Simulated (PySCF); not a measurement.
A molecule has these computed properties:

mean static polarisability (PBE/def2-TZVPD, PySCF; gas phase, geometry B3LYP-D3(BJ)/def2-TZVPD): 13.9 bohr³
highest occupied level (r2SCAN/def2-TZVPD, PySCF; gas phase, geometry PBE-D3(BJ)/def2-TZVPD): -13.65 eV
orbital gap (r2SCAN/def2-TZVPD, PySCF; gas phase, geometry PBE-D3(BJ)/def2-TZVPD): 6.81 eV
orbital gap (PBE/def2-TZVPD, PySCF; gas phase, geometry B3LYP-D3(BJ)/def2-TZVPD): 5.52 eV
highest occupied level (PBE/def2-TZVPD, PySCF; gas phase, geometry B3LYP-D3(BJ)/def2-TZVPD): -13.38 eV
highest occupied level (B3LYP/def2-TZVPD, PySCF; gas phase, geometry B3LYP-D3(BJ)/def2-TZVPD): -14.83 eV
orbital gap (B3LYP/def2-TZVPD, PySCF; gas phase, geometry B3LYP-D3(BJ)/def2-TZVPD): 7.17 eV
mean static polarisability (r2SCAN/def2-TZVPD, PySCF; gas phase, geometry PBE-D3(BJ)/def2-TZVPD): 12.9 bohr³
orbital gap (HF/def2-TZVPD, PySCF; gas phase, geometry PBE-D3(BJ)/def2-TZVPD): 14.32 eV

**Question.** To which candidate do these values belong?
A. BrClFGa (SMILES [F][Ga]([Cl])[Br])
B. CaF+ (SMILES [F][Ca+])
C. C2H5F (SMILES CCF)
D. CaF2 (SMILES [F][Ca][F])

**Answer.** B, CaF+ (SMILES [F][Ca+]). The others differ: C2H5F (SMILES CCF) has mean static polarisability 30.8 bohr³ (PBE/def2-TZVPD, PySCF; gas phase, geometry PBE-D3(BJ)/def2-TZVP) and highest occupied level -7.73 eV (PBE/def2-TZVPD, PySCF; gas phase, geometry PBE-D3(BJ)/def2-TZVP); CaF2 (SMILES [F][Ca][F]) has highest occupied level -7.08 eV (PBE/def2-TZVPD, PySCF; gas phase, geometry PBE0-D3(BJ)/def2-TZVP) and mean static polarisability 25.7 bohr³ (PBE/def2-TZVPD, PySCF; gas phase, geometry PBE0-D3(BJ)/def2-TZVP); BrClFGa (SMILES [F][Ga]([Cl])[Br]) has mean static polarisability 65.5 bohr³ (PBE/def2-TZVPD, PySCF; gas phase, geometry B3LYP-D3(BJ)/def2-SVP) and highest occupied level -7.90 eV (PBE/def2-TZVPD, PySCF; gas phase, geometry B3LYP-D3(BJ)/def2-SVP).
